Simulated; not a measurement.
**SnCl₂ and its competing phases**

Method: DFT PBE+D3(BJ), scalar-relativistic, plane waves, PAW. All cells share a 420 eV cutoff and Γ-centred k meshes spaced at most about 0.3 Å⁻¹ (2π included). No spin polarisation.

The zero of energy is the elements' standard structures at the same level (Cl₂ as a molecule); no fitted shifts are applied. The references include grey tin.

All energies are static (0 K, no zero-point motion).

The competitors are the elements and 2 reference phases of this chemical system (from databases or known types: SnCl2, SnCl4), relaxed at the same level; other known phases may be missing.

The candidate was reached from: close-packed anion layers stacked AB.

```xyz
3
Lattice="4.2485 0.0000 0.0000 -2.1243 3.6793 0.0000 0.0000 0.0000 5.7860" Properties=species:S:1:pos:R:3 pbc="T T T"
Sn    0.0000    0.0000    2.8930
Cl    0.0000    2.4529    4.3866
Cl    2.1243    1.2264    1.3994
```

Problem. Is it stable, and against what?

Solution. Not the lowest form: another structure of the same formula lies lower. Its formation energy is -1.103 eV/atom. The lowest competing phase at this composition is this:

| phase | space group | source | share of atoms | ΔE_f (eV/atom) |
| --- | --- | --- | --- | --- |
| SnCl2 | Pnma (No. 62) | Materials Project | 1.0000 | -1.169 |

The candidate lies 66 meV/atom above this phase (65 meV/atom from unrounded values). The candidate matches no cell in the subsets of the Crystallography Open Database and the Materials Project at hand. Checks: imaginary modes on a 2×2×1 q mesh (to 68i cm⁻¹). So it is a saddle point, neither stable nor metastable. It has the cadmium iodide type.
